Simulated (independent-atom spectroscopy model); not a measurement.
# X-ray reflectivity of Au / LiNbO₃ / SrTiO₃

Simulated: specular X-ray reflectivity by Parratt recursion with Névot-Croce roughness and Henke factors; no beam divergence or background; θ is the grazing angle of incidence, not 2θ. Photon energy 6930.3 eV; layers from the top.

| layer | density (g/cm³) | thickness (nm) | roughness of its top (nm) |
| --- | --- | --- | --- |
| Au | 18.36 | 7.92 | 0.13 |
| LiNbO₃ | 4.18 | 13.5 | 0.79 |
| SrTiO₃ | 5.12 | substrate | 0.88 |

(θ (°), log₁₀ R): (0.100, -0.02), (0.150, -0.03), (0.200, -0.04), (0.250, -0.05), (0.300, -0.06), (0.350, -0.08), (0.400, -0.10), (0.450, -0.13), (0.500, -0.17), (0.550, -0.23), (0.600, -0.31), (0.650, -0.42), (0.700, -0.59), (0.750, -0.85), (0.800, -1.20), (0.850, -1.62), (0.900, -2.00), (0.950, -2.02), (1.000, -1.85), (1.050, -1.76), (1.100, -1.77), (1.150, -1.85), (1.200, -1.96), (1.250, -2.11), (1.300, -2.30), (1.350, -2.54), (1.400, -2.76), (1.450, -2.84), (1.500, -2.81), (1.550, -2.77), (1.600, -2.74), (1.650, -2.72), (1.700, -2.74), (1.750, -2.79), (1.800, -2.88), (1.850, -2.99), (1.900, -3.10), (1.950, -3.20), (2.000, -3.29), (2.050, -3.34), (2.100, -3.37), (2.150, -3.37), (2.200, -3.37), (2.250, -3.39), (2.300, -3.42), (2.350, -3.46), (2.400, -3.50), (2.450, -3.56), (2.500, -3.62), (2.550, -3.68), (2.600, -3.72), (2.650, -3.76), (2.700, -3.80), (2.750, -3.82), (2.800, -3.85), (2.850, -3.88), (2.900, -3.90), (2.950, -3.94), (3.000, -3.97), (3.050, -4.01)

The reflectivity stays below one half from 0.6° on. Away from its ends the grid shows 2 minima deeper than 0.02 in log₁₀ R, and log₁₀ R is -4.0 at 3.05°.
